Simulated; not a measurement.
A distorted cell of SiO2 (space group Fd-3m):

```
SiO2
1.0
    0.00000     3.71490     3.71490
    3.71490     0.00000     3.71490
    3.71490     3.71490     0.00000
Si O
2 4
Cartesian
  5.57236   5.57236   5.57236
  3.71490   3.71490   3.71490
  2.78618   2.78618   4.70763
  2.78618   4.64363   2.78618
  4.64363   4.64363   4.64363
  4.64363   2.78618   2.78618
```

Calculation: PBEsol (plane waves to 420 eV, PAW, scalar-relativistic). k mesh 6×6×6 (Γ-centred), Fermi-Dirac smearing 0.05 eV. Energies are smeared free energies. Stress and pressure are positive under compression. SiO2 was relaxed with its symmetry unable to fall. This is a high-temperature form of SiO2.

Task: Predict the force on every atom, in eV/Å.

Result: 
| atom | Fx | Fy | Fz |
|---|---|---|---|
| Si1 | -0.556 | -0.556 | 0.576 |
| Si2 | -0.409 | -0.409 | 0.492 |
| O3 | 1.263 | 1.263 | -1.512 |
| O4 | 0.030 | -0.299 | 0.244 |
| O5 | -0.029 | -0.029 | -0.045 |
| O6 | -0.299 | 0.030 | 0.244 |

Task: In it atom 3 sits (0.000, 0.000, 0.064) Å away from its relaxed site. What is its energy relative to the relaxed cell?

Result: 48 meV/cell.

(For displaced atoms, the force is minus the slope of the energy, and its curvature is a force constant, which sets phonon frequencies.)
